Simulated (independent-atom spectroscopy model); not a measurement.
Angle-resolved photoemission from 1.1 nm SnO₂ on Al₂O₃

Model calculation of the angle-resolved photoelectron peak ratio of a uniform film on a substrate, with effective attenuation lengths from TPP-2M inelastic mean free paths (nominal band gaps) corrected for elastic scattering by the single-scattering albedo, Dirac-Hartree-Slater cross sections, magic-angle geometry in the dipole approximation. Angles are from the surface normal. Film SnO₂ (6.35 g/cm³) on Al₂O₃ (3.95 g/cm³), photon energy 5414.7 eV, peaks Sn 2p3/2 (film) and Al 1s (substrate).

Attenuation lengths: 2.13 nm for the film peak in the film, 4.89 nm for the substrate peak in the film and 6.94 nm in the substrate.

The ratio is R = R∞·[1 − exp(−d/(L_f cos θ))]/exp(−d/(L_s cos θ)), with L_f and L_s the first two lengths and R∞ = 1.461 the ratio of the bulk signals, which holds the third.

```csv
emission angle (°),film/substrate ratio
0,0.737
10,0.749
20,0.784
30,0.850
40,0.960
45,1.04
50,1.14
55,1.28
```
